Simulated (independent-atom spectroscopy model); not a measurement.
Electron backscattering and penetration of Zr₃AlFe₈

Material: Zr₃AlFe₈, density 7.244 g/cm³ (from a DFT-relaxed cell). Monte Carlo simulation with 6000 electron tracks, free-atom Dirac elastic cross sections and the Joy-Luo stopping power; no straggling, secondaries or channelling.

Input settings:

```yaml
task: "sem"
elements: ["Zr", "Al", "Fe"]
counts: [3, 1, 8]
density: 7.244   # g/cm^3
beam_energy: [2, 3, 10]   # keV
tilt: 0   # deg
```

Beam tilt 0° from the normal.

```
beam (keV)  backscatter coefficient  mean exit energy / beam energy  depth holding 99 % of tracks (nm)  median deposition depth (nm)  radius holding 90 % of exits (nm)
         2                     0.31                            0.69                                 35                            11                                 17
         3                     0.31                            0.70                                 62                            19                                 31
        10                     0.31                            0.69                                400                           120                                220
```

Run: 0.50 s of CPU time on 1 thread of Intel(R) Xeon(R) Processor @ 2.60GHz (shared host), peak memory 0.87 GiB.
